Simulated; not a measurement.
BaICl: molecular dynamics

input.yaml:

```yaml
crystal:
  lattice:
    - [5.398723, -1.001693, -0.047632]
    - [1.356909, 6.55141, -0.499517]
    - [-1.460886, -0.679507, 5.766742]
  atoms:
    - { symbol: Ba, position: [0.635027, 0.647858, 0.198969] }
    - { symbol: Ba, position: [0.047599, 0.840357, 0.825372] }
    - { symbol: I, position: [0.538524, 0.16028, 0.82378] }
    - { symbol: I, position: [0.140435, 0.32994, 0.1844] }
    - { symbol: Cl, position: [0.455522, 0.496782, 0.621694] }
    - { symbol: Cl, position: [0.912686, 0.112741, 0.42813] }
kpoints:
  mp_grid: { grid: [3, 2, 3] }
magnetization:
  spin_polarized: false
scf:
  occupations: { method: cold, width: 0.15 }
  max_iter: 50
hamiltonian:
  pseudopotentials: { kind: paw }
  xc: pbe
  hubbard: { sites: [{ species: Cl, l: p, u_eff: -5.0 }] }
basis:
  ecutwfc: 420
md:
  timestep: 1.5
  n_steps: 8
  ensemble: nve
  temperature: 300.0
  initial_velocities: maxwell_boltzmann
  seed: 904412
```

The command:

```bash
dft run input.yaml --threads 2 --pin off --max-ram 2560MiB --backend cpu --events-out ev --progress --plain --runs-dir out
```

Origin of the cell: a disordered cell, so it need not be a known compound.

Output (shortened):

```
Warning: md: disabling space-group detection — thermal motion breaks the input geometry's symmetry, so no spatial operation reduces the k-mesh or symmetrises the density; time reversal is kep […]
Ba: projections on atomic orbitals take those of the free atom [Kr 4d10] 5s2 5p6 6s2, of charge +0.00 (hamiltonian.pseudopotentials.projection_atoms); the dataset's partial waves leave at mos […]
I: projections on atomic orbitals take those of the free atom [Kr] 4d10 5s2 5p5, of charge +0.00 (hamiltonian.pseudopotentials.projection_atoms); the dataset's partial waves leave at most 9.4 […]
Cl: projections on atomic orbitals take those of the free atom [Ne] 3s2 3p5, of charge +0.00 (hamiltonian.pseudopotentials.projection_atoms); the dataset's partial waves leave at most 2.1e-7 […]
Pseudopotentials: kind: paw
Pseudopotential: Ba, paw, valence charge 10, recommended cutoff 420 eV (normal), Ba.paw
Pseudopotential: I, paw, valence charge 17, recommended cutoff 420 eV (normal), I.paw
Pseudopotential: Cl, paw, valence charge 7, recommended cutoff 420 eV (normal), Cl.paw
Functional definition: PBE
  exchange = pbe_x(kappa = kappa, mu = beta*pi^2/3)
  correlation = pbe_c(beta = beta)
Crystal: 6 atoms, lattice volume = 208.828 Å³
[… 10 lines left out …]
Initial density: superposition of atomic densities (chi_scale 0.1, normalization cell, long waves of neutral atoms under a Hubbard term (reshape's long-wave potential 0.04 eV rms, cloud 3.54 Å wide))
Functional: x = pbe(κ = 0.804, μ = 0.219515), c = pbe(β = 0.066725)
SCF iter   1: F=—  HF=-29108.913225 eV  Δρ=1.23e-1  dr2=1.54e2
SCF iter   2: F=—  HF=-29095.657906 eV  S|Δr|=   1.06e-1  Δρ=3.54e-2  dr2=5.34e0  defer=8
SCF iter   3: F=—  HF=-29093.009335 eV  S|Δr|=   1.06e-1  Δρ=1.47e-2  dr2=8.51e-1  defer=13
SCF iter   4: F=—  HF=-29092.371408 eV  S|Δr|=   6.25e-3  Δρ=4.31e-3  dr2=9.16e-2  defer=15
SCF iter   5: F=—  HF=-29092.361690 eV  S|Δr|=   2.09e-3  Δρ=1.30e-3  dr2=7.13e-3  defer=14
[… 3 lines left out …]
SCF iter   9: F=—  HF=-29092.366394 eV  S|Δr|=   5.94e-5  Δρ=3.12e-5  dr2=5.18e-6  defer=13
SCF iter  10: F=—  HF=-29092.366381 eV  S|Δr|=   3.97e-5  Δρ=1.10e-5  dr2=3.70e-7  defer=13
SCF iter  11: F=-29092.366386 eV  HF=-29092.366386 eV  S|Δr|=   1.35e-5  Δρ=3.50e-6  dr2=6.39e-8
SCF iter  12: F=—  HF=-29092.367934 eV  Δρ=2.15e-6  dr2=1.63e-8  defer=13
SCF iter  13: F=-29092.367934 eV  HF=-29092.367934 eV  S|Δr|=   4.20e-9  Δρ=1.74e-6  dr2=1.68e-8
md step     0: t =     0.00 fs  T =   300.0 K  F+E_penalty+E_count = -29092.367935 eV  E_kin = 0.193890 eV  conserved = -29092.174045 eV  (13 SCF iters)
md step     1: t =     1.50 fs  T =   332.3 K  F+E_penalty+E_count = -29092.388854 eV  E_kin = 0.214791 eV  conserved = -29092.174063 eV  (7 SCF iters)
md step     2: t =     3.00 fs  T =   387.2 K  F+E_penalty+E_count = -29092.424347 eV  E_kin = 0.250253 eV  conserved = -29092.174094 eV  (7 SCF iters)
md step     3: t =     4.50 fs  T =   463.9 K  F+E_penalty+E_count = -29092.473928 eV  E_kin = 0.299793 eV  conserved = -29092.174135 eV  (7 SCF iters)
md step     4: t =     6.00 fs  T =   561.3 K  F+E_penalty+E_count = -29092.536937 eV  E_kin = 0.362751 eV  conserved = -29092.174186 eV  (8 SCF iters)
md step     5: t =     7.50 fs  T =   678.2 K  F+E_penalty+E_count = -29092.612554 eV  E_kin = 0.438307 eV  conserved = -29092.174247 eV  (8 SCF iters)
md step     6: t =     9.00 fs  T =   813.1 K  F+E_penalty+E_count = -29092.699807 eV  E_kin = 0.525491 eV  conserved = -29092.174316 eV  (8 SCF iters)
md step     7: t =    10.50 fs  T =   964.3 K  F+E_penalty+E_count = -29092.797589 eV  E_kin = 0.623197 eV  conserved = -29092.174392 eV  (8 SCF iters)
md step     8: t =    12.00 fs  T =  1129.8 K  F+E_penalty+E_count = -29092.904679 eV  E_kin = 0.730204 eV  conserved = -29092.174475 eV  (8 SCF iters)
SCF 9 converged in 8 iterations: F = -29092.904678 eV  dr2 = 1.53e-9
NSCF: frozen V_eff on 10 k-points
the band table was solved once a step of the walk had ended and its energy, with any forces and stress, was formed, with the checks that follow a solve (1509 applications of the Hamiltonian). They found nothing against the state; […]
SCF converged after 8 iterations
[… 28 lines left out …]
  atom   1  Ba    -0.224385    -0.466205     0.093178
  atom   2  Ba     0.350482     0.929465    -0.314864
  atom   3  I     -0.632392    -2.721974     0.539880
  atom   4  I      0.137008     1.661413    -1.630975
  atom   5  Cl     1.352343     2.668817     1.022462
  atom   6  Cl    -0.983054    -2.071532     0.290313
  max |Σ_I F_I| component: 1.57e-5 eV/Å
Occupation matrices written to <dir>
--- MD trajectory: 8 steps, t = 0.0 → 12.0 fs ---
  final state: T = 1129.8 K   F+E_penalty+E_count = -29092.904679 eV   E_kin = 0.730204 eV
  conserved energy: peak-to-peak 4.304e-4 eV (7.174e-5 eV/atom) over 12.0 fs
```

The run converged.

The input was spoiled on purpose: an enormous or negative U.

Time: 34 s on 2 threads of AMD EPYC 7B13 (Zen 3), with other jobs on the host, peak memory 0.55 GiB, from the program's own first density.
